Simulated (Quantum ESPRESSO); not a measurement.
LiNbO₃, space group R-3c (No. 167):

```
CELL_PARAMETERS angstrom
      2.63472     1.52116     4.63437
     -2.63472     1.52116     4.63437
      0.00000    -3.04231     4.63437
ATOMIC_POSITIONS crystal
  Li 0.25000 0.25000 0.25000
  Li 0.75000 0.75000 0.75000
  Nb 0.50000 0.50000 0.50000
  Nb 0.00000 0.00000 0.00000
  O  0.12964 0.37036 0.75000
  O  0.87036 0.62963 0.25000
  O  0.75000 0.12963 0.37036
  O  0.25000 0.87037 0.62963
  O  0.37037 0.75000 0.12963
  O  0.62963 0.25000 0.87036
```
The cell comes from the Materials Project (a computed structure). It is LiNbO3 in R-3c; whether this form has been observed was not checked. Stability against distortions was not tested. Forces on the atoms reach 0.25 eV/Å at this level. The run has no spin polarisation.

| site | Wyckoff letter | site symmetry |
|---|---|---|
| Li | a | 32 |
| Nb | b | -3 |
| O | e | 2 |

Cores are frozen. Against all-electron runs on small test molecules, this scheme's |Vzz| missed by +6 % on Li, −2 to +6 % on O. Nb had no test against all-electron runs.

### Question
Where does symmetry force the field gradient to vanish or to be axial, and what does the PAW reconstruction of the field gradient on a scalar-relativistic PBE ground state (a modified build of Quantum ESPRESSO, JTH datasets) give?

### Answer
```json
[
 {"site": "Li", "by symmetry": "axial, η = 0 (an axis of order 3 or more)", "Vzz (a.u.)": "0.029", "η_Q": "0.00"},
 {"site": "Nb", "by symmetry": "axial, η = 0 (an axis of order 3 or more)", "Vzz (a.u.)": "-0.068", "η_Q": "0.00"},
 {"site": "O", "by symmetry": "η is free", "Vzz (a.u.)": "0.126", "η_Q": "0.23"}
]
```
